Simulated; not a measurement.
An input:

Input:
```yaml
crystal:
  lattice:
    - [2.0704161491, -5.9164421109, 0.0]
    - [2.0704161491, 5.9164421109, 0.0]
    - [0.0, 0.0, 4.2605752928]
  atoms:
    - { symbol: Pb, position: [0.8712558288, 0.1287441712, 0.75] }
    - { symbol: Pb, position: [0.1287441712, 0.8712558288, 0.25] }
    - { symbol: S, position: [0.6446875543, 0.3553124457, 0.75] }
    - { symbol: S, position: [0.3553124457, 0.6446875543, 0.25] }
kpoints:
  mp_grid: { grid: [7, 7, 7] }
hamiltonian:
  xc: r2scan
  dispersion: d4
  pseudopotentials: { kind: paw }
scf:
  occupations: { method: gaussian, width: 0.01 }
relax:
  f_tol: 0.01
  max_steps: 60
  cell: { stress_tol: 0.008 }
output: { eigenvalues: true }
```

Q: How many symmetry operations and irreducible k-points will the run report?

A: 8 operations, 64 of 343 k-points.

Q: With a cutoff of 500 eV, how many plane waves at Γ?

A: 2661.

It took about 2.3 core-minutes (a rough figure) on shared server cores.

Space group Cmcm. The workflow started from a Materials Project entry (that database holds measured and hypothetical structures alike); the Crystallography Open Database copy checked does not list it. It is not the phase usual at ambient conditions (space group No. 225). The cell was relaxed with r²SCAN+D4 under the symmetry of its start; its stability against distortions is not shown here. Spin–orbit coupling is left out wherever it is not named.

Potentials: the later of the program's two PAW sets.

The program is a plane-wave DFT code.
